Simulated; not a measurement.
Starting cell, SnS2 (CdI2 type):

```
SnS2
1.0
    3.66087     0.00000     0.00000
   -1.83044     3.17041     0.00000
    0.00000     0.00000     5.96417
Sn S
1 2
Direct
  0.00000   0.00000   0.00000
  0.33333   0.66667   0.24555
  0.66667   0.33333   0.75445
```

Scan: atom 1 (Sn, nearest neighbour S at 2.571 Å; its periodic images, 3.7 Å or more away, move with it) is displaced along Cartesian [111], direction (0.577, 0.577, 0.577) in Cartesian axes, by s. The other atoms stay.

Computed with r2SCAN+rVV10 (plane waves to 500 eV, PAW, scalar-relativistic). k mesh 8×8×5 (Γ-centred), Fermi-Dirac smearing 0.05 eV. The energy includes the smearing's −TS. SnS2 was relaxed with its symmetry unable to fall. ΔE is measured from the undisplaced structure.

| s (Å) | ΔE (meV/cell) |
|---|---|
| -0.260 | 360 |
| -0.208 | 229 |
| -0.156 | 128 |
| -0.104 | withheld |
| -0.052 | 14 |
| 0.000 | 0 |
| 0.052 | 14 |
| 0.104 | withheld |
| 0.156 | 128 |
| 0.208 | 229 |
| 0.260 | 360 |

**Question.** Fit an even polynomial form (powers 2, 4) to the given rows and predict ΔE at s = 0.104.

**Answer.** Least squares on the 9 given rows: ΔE = (5228)·s² + (1452)·s⁴, in meV/cell with s in Å; root-mean-square residual 0.1 meV/cell. At 0.104 the fit gives 57 meV/cell; the calculation gives 57 meV/cell, the same to the digits shown. The quadratic term alone would give 57 meV/cell.

(For displaced atoms, the force is minus the slope of the energy, and its curvature is a force constant, which sets phonon frequencies.)
